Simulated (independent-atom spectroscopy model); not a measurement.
**Ce₃SiAgS₇: electron backscattering and penetration**

Material: Ce₃SiAgS₇, density 4.861 g/cm³ (from a DFT-relaxed cell). Monte Carlo simulation with 6000 electron tracks, free-atom Dirac elastic cross sections and the Joy-Luo stopping power; no straggling, secondaries or channelling.

Input settings:

```yaml
task: "sem"
elements: ["Ce", "Si", "Ag", "S"]
counts: [3, 1, 1, 7]
density: 4.861   # g/cm^3
beam_energy: [2, 3, 50]   # keV
tilt: 0   # deg
```

Beam tilt 0° from the normal.

```csv
beam (keV),backscatter coefficient,mean exit energy / beam energy,depth holding 99 % of tracks (nm),median deposition depth (nm),radius holding 90 % of exits (nm)
2,0.35,0.70,56,17,26
3,0.33,0.71,100,31,47
50,0.36,0.72,8700,2700,4700
```

Run: 2.2 s of CPU time on 1 thread of Intel(R) Xeon(R) Processor @ 2.60GHz (shared host), peak memory 0.87 GiB.
